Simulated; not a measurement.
Molecular dynamics on a 2×2×1 supercell (16 atoms) of MgSiSb₂ (ordering on zincblende), relaxed with r2SCAN. Forces come from PBEsol: a Nosé-Hoover thermostat at fixed volume, 100 K, steps of 3 fs. Computed, non-magnetic; the trajectory is short and the cell small, so nothing here is a converged average. The structure comes from a prototype and may be hypothetical.

```yaml
crystal:
  lattice:
    - [8.6066270267, 0.0, 0.0]
    - [0.0, 8.6066270267, 0.0]
    - [0.0, 0.0, 6.5261739276]
  atoms:
    - { symbol: Mg, position: [0.0, 0.0, 0.0] }
    - { symbol: Sb, position: [0.0, 0.25, 0.2684030413] }
    - { symbol: Si, position: [0.25, 0.25, 0.5] }
    - { symbol: Sb, position: [0.25, 0.0, 0.7315969587] }
    - { symbol: Mg, position: [0.0, 0.5, 0.0] }
    - { symbol: Sb, position: [0.0, 0.75, 0.2684030413] }
    - { symbol: Si, position: [0.25, 0.75, 0.5] }
    - { symbol: Sb, position: [0.25, 0.5, 0.7315969587] }
    - { symbol: Mg, position: [0.5, 0.0, 0.0] }
    - { symbol: Sb, position: [0.5, 0.25, 0.2684030413] }
    - { symbol: Si, position: [0.75, 0.25, 0.5] }
    - { symbol: Sb, position: [0.75, 0.0, 0.7315969587] }
    - { symbol: Mg, position: [0.5, 0.5, 0.0] }
    - { symbol: Sb, position: [0.5, 0.75, 0.2684030413] }
    - { symbol: Si, position: [0.75, 0.75, 0.5] }
    - { symbol: Sb, position: [0.75, 0.5, 0.7315969587] }
kpoints:
  mp_grid: { grid: [2, 2, 2] }
hamiltonian:
  xc: pbesol
scf:
  occupations: { method: fermi_dirac, width: 0.02 }
md:
  ensemble: nvt_nose_hoover
  temperature: 100
  timestep: 3.0
  n_steps: 30
  initial_velocities: maxwell_boltzmann
  seed: 3225
```

Command: `dft run input.yaml --threads 4 --pin off --max-ram 3686MiB --backend cpu --events-out ev --progress --plain --runs-dir out`. Wall time 2.6 min on 4 threads of Arm Neoverse V1, on a shared host, load about 1.0 per core; peak host memory 1.7 GiB.

```tsv
step	t (fs)	T (K)	free energy F from step 0 (meV/atom)	kinetic energy (meV/atom)	largest force (eV/Å)
0	0	100	0.0	12.1	0.09
1	3	98	0.2	11.9	0.13
2	6	94	0.7	11.4	0.22
3	9	88	1.5	10.7	0.32
4	12	80	2.4	9.7	0.41
5	15	71	3.5	8.6	0.49
6	18	62	4.6	7.5	0.56
7	21	54	5.7	6.5	0.61
8	24	47	6.5	5.7	0.64
9	27	42	7.1	5.1	0.66
10	30	39	7.5	4.8	0.65
11	33	39	7.5	4.8	0.63
12	36	42	7.3	5.0	0.59
13	39	46	6.8	5.6	0.53
14	42	52	6.1	6.3	0.51
15	45	59	5.3	7.1	0.50
16	48	66	4.6	8.0	0.49
17	51	72	3.9	8.8	0.46
18	54	78	3.3	9.5	0.44
19	57	82	2.9	10.0	0.40
20	60	85	2.8	10.2	0.37
21	63	85	2.9	10.3	0.33
22	66	83	3.2	10.1	0.36
23	69	80	3.7	9.7	0.45
24	72	76	4.4	9.2	0.52
25	75	71	5.2	8.6	0.58
26	78	65	6.0	7.9	0.63
27	81	60	6.8	7.2	0.66
28	84	55	7.5	6.7	0.67
29	87	51	8.0	6.2	0.67
30	90	49	8.4	5.9	0.64
```

The temperature starts at 100 K, is lowest at step 11 (39 K, 33 fs) and ends at 49 K. The thermostat hasn't had time to restore it. The atoms start on their lattice sites with kinetic energy alone, so much of it first passes into potential energy. By the last step the atoms have moved 0.10 Å in the root mean square, the drift of the whole cell taken out, 0.13 Å at most.

Positions (Å) and forces (eV/Å) at step 30:
```
Mg   0.075  -0.072   0.082     0.118   0.367  -0.160
Sb  -0.109   2.188   1.778     0.348  -0.161  -0.195
Si   2.117   2.187   3.264    -0.378   0.079  -0.124
Sb   2.244   0.084   4.785    -0.176  -0.274   0.000
Mg  -0.019   4.297  -0.120     0.298  -0.125   0.266
Sb   0.007   6.387   1.757     0.011  -0.089  -0.080
Si   2.136   6.508   3.227     0.195   0.304   0.192
Sb   2.168   4.378   4.681    -0.082  -0.111   0.325
Mg   4.379  -0.058   0.073     0.041   0.019  -0.269
Sb   4.223   2.095   1.778     0.285   0.196  -0.038
Si   6.411   2.154   3.302    -0.207  -0.041  -0.065
Sb   6.546  -0.013   4.804    -0.055   0.176   0.046
Mg   4.271   4.240  -0.067    -0.004   0.009   0.247
Sb   4.285   6.398   1.757     0.308  -0.163   0.100
Si   6.518   6.502   3.268    -0.545  -0.334  -0.057
Sb   6.444   4.313   4.770    -0.156   0.148  -0.187
```
